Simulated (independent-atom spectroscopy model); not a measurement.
**Electron backscattering and penetration of SrCo₂Ge₂**

Material: SrCo₂Ge₂, density 6.672 g/cm³ (from a DFT-relaxed cell). Simulated by single-scattering Monte Carlo in a thick homogeneous target (6000 tracks per energy, so values carry statistical noise): Dirac partial-wave elastic cross sections of free atoms and continuous slowing down by the Joy-Luo formula, without straggling or secondary electrons. Tracks are followed down to 3 % of the beam energy or 100 eV, whichever is larger.

Input settings:

```yaml
task: "sem"
elements: ["Sr", "Co", "Ge"]
counts: [1, 2, 2]
density: 6.672   # g/cm^3
beam_energy: [3, 15, 25]   # keV
tilt: 30   # deg
```

Beam tilt 30° from the normal.

| beam (keV) | backscatter coefficient | mean exit energy / beam energy | depth holding 99 % of tracks (nm) | median deposition depth (nm) | radius holding 90 % of exits (nm) |
| --- | --- | --- | --- | --- | --- |
| 3 | 0.36 | 0.70 | 67 | 19 | 38 |
| 15 | 0.38 | 0.72 | 830 | 250 | 500 |
| 25 | 0.36 | 0.71 | 2000 | 600 | 1200 |

Run: 1.4 s of CPU time on 1 thread of Intel(R) Xeon(R) Processor @ 2.60GHz (shared host), peak memory 0.87 GiB.
